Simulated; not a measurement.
SiO$_{2}$:
```
SiO2
1.0
    5.03055     0.00000     0.00000
    0.00000     5.03055     0.00000
    0.00000     0.00000     7.01403
Si O
4 8
Cartesian
  1.01771   1.01771   0.00000
  1.49756   3.53299   5.26052
  4.01284   4.01284   3.50701
  3.53299   1.49756   1.75351
  3.02403   3.72128   4.75508
  3.82455   0.50875   3.00157
  2.00652   1.30928   1.24806
  1.20600   4.52180   6.50859
  0.50875   3.82455   4.01246
  1.30928   2.00652   5.76596
  4.52180   1.20600   0.50544
  3.72128   3.02403   2.25895
```

Relaxed with PBEsol. Special points in fractions of this cell's reciprocal vectors: Γ (0.000, 0.000, 0.000); X (0.000, 0.500, 0.000); M (0.500, 0.500, 0.000); Z (0.000, 0.000, 0.500); R (0.000, 0.500, 0.500); A (0.500, 0.500, 0.500).

**Question.** List the band energies nearest the valence-band maximum at these points for the unnamed program at the PBEsol level (PAW).

**Answer.** In eV from the valence-band maximum; about four levels below and three above (degenerate sets whole), none deeper than 8.9 eV; points with the same levels are listed once.

```
k                    below                above
-  -----------------------  -------------------
Γ   -0.68 -0.28 -0.28 0.00       5.57 8.67 8.67
X  -0.65 -0.65 -0.48 -0.48  7.57 7.57 9.12 9.12
M  -0.59 -0.59 -0.55 -0.55  8.56 8.56 8.65 8.65
Z  -0.52 -0.52 -0.39 -0.39  6.79 6.79 9.27 9.27
R  -0.93 -0.93 -0.17 -0.17  7.82 7.82 8.83 8.83
A  -0.63 -0.63 -0.63 -0.63  9.07 9.07 9.07 9.07
```

Space group P4_32_12. The workflow started from a Materials Project entry (that database holds measured and hypothetical structures alike); the Crystallography Open Database files this formula in space group No. 96, but the cells were not matched. It is not the phase usual at ambient conditions (space group No. 92, 152, 154). The PBEsol relaxation kept the symmetry of its start; whether a distortion lowers the energy is not shown.

Potentials: the later of the program's two PAW sets.
